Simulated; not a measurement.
## Property card for two-dimensional Au

Au:
```xyz
2
Lattice="4.4139 0.0000 0.0000 -2.2069 3.8225 0.0000 0.0000 0.0000 26.0000" Properties=species:S:1:pos:R:3 pbc="T T F"
Au     0.0000     2.5484    13.0000
Au     2.2069     1.2742    13.0000
```
Free-standing layer in the xy plane with vacuum along z and no interaction between images.

Method: DFT-r²SCAN+D4 with PAW potentials. Lattice and atoms are relaxed at this level; other levels are named.

**Structure**

| Property | Value |
|---|---|
| In-plane lattice | a = 4.414 Å |
| Distance between the outermost nuclei | 0.00 Å |

**Electronic structure**

| Item | Value |
|---|---|
| Electronic character | metallic |
| Work function | 5.87 eV |
| Gap with spin–orbit coupling | at most 0.06 eV (seen on a 12 × 12 k-mesh, which can miss a band crossing) |

Space group P6/mmm (flat honeycomb-type). The layer was typed in or built on a layer type; whether it exists free-standing was not checked. It is flat by the symmetry kept. Symmetry was held in the r²SCAN+D4 relaxation; its stability against distortions is not shown here. The pairwise dispersion correction was not fitted to metals. Scalar-relativistic: spin–orbit coupling is off unless named, which matters more the heavier the elements.

Potentials: the later of the program's two PAW sets.
